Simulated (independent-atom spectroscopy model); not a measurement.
Ion backscattering of Li₄Mn₂Ni₃O₁₀

Material: Li₄Mn₂Ni₃O₁₀, density 4.484 g/cm³ (from a DFT-relaxed cell). Simulated ion backscattering from a thin film (Rutherford cross sections with L'Ecuyer screening, mean atomic weights, no energy loss or resonances); ideal resolution, and atoms about as light as the ion give no peak.

Conditions: 1 MeV ⁴He ions, scattering angle 165°.

```tsv
energy (keV)	assignment	relative intensity	kinematic factor	cross section (b/sr)
75	Li	0.71	0.0750	0.0220
366	O	24.4	0.3659	0.302
751	Mn	53.1	0.7505	3.29
764	Ni	100.0	0.7645	4.13
```

Problem. How do the shares of the listed intensity compare with the atomic fractions?

Solution. Ni: 56.1 % of the intensity, 15.8 % of the atoms; Mn: 29.8 % of the intensity, 10.5 % of the atoms; O: 13.7 % of the intensity, 52.6 % of the atoms; Li: 0.4 % of the intensity, 21.1 % of the atoms. The Rutherford cross section grows roughly as Z².
